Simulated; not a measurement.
The cell whose phonons are given is a generated cell of Si2W: the first start was made by placing the elements on the sites of a structure type, and the end was not matched to a known phase here, so it may be hypothetical. Known forms of Si2W include space group No. 139.

Phonons of a relaxed structure of Si₂W by density-functional perturbation theory (low response-accuracy setting, no LO–TO term) at Γ and zone-boundary points with q components 0 or ½ of the primitive reciprocal vectors. Computed with PBE (plane waves to 420 eV, PAW, scalar-relativistic). Γ-centred k-mesh 14×14×6, Fermi–Dirac smearing 0.05 eV. The values are rounded to 5 cm⁻¹; in metals and narrow-gap cells they move by 10 % and more with mesh and smearing.

```xyz
6
Lattice="3.3774 0.0000 0.0000 0.0000 3.3774 0.0000 0.0000 0.0000 7.6351" Properties=species:S:1:pos:R:3 pbc="T T T"
Si     0.0000     0.0000     0.0000
Si     1.6887     1.6887     0.0000
Si     1.6887     0.0000     3.0755
Si     0.0000     1.6887     4.5596
W      1.6887     0.0000     5.7073
W      0.0000     1.6887     1.9278
```

Space group P4/nmm (No. 129).

### Question
Are there soft modes? Where, and how strong?

### Answer
No instability shows at these points (nothing beyond 15i cm⁻¹, the threshold used here). Other wavevectors were not sampled, so this does not prove stability.

### Question
Give the phonon wavenumbers.

### Answer
| q | wavenumbers (cm⁻¹; i marks imaginary) |
|---|---|
| Γ | 0 (×3), 135 (×2), 205, 240 (×2), 280 (×2), 285 (×2), 315, 335, 355, 415, 515 (×2) |
| X (½, 0, 0) | 150 (×4), 170 (×2), 265 (×2), 295 (×2), 325 (×2), 380 (×2), 405 (×2), 460 (×2) |
| M (½, ½, 0) | 130 (×2), 180 (×2), 190 (×2), 225 (×2), 295 (×2), 325 (×4), 335 (×2), 570 (×2) |
| Z (0, 0, ½) | 80 (×2), 90 (×2), 140, 150, 255 (×2), 275 (×2), 280 (×2), 315, 360 (×2), 430, 515 (×2) |

No spin polarisation in the result.
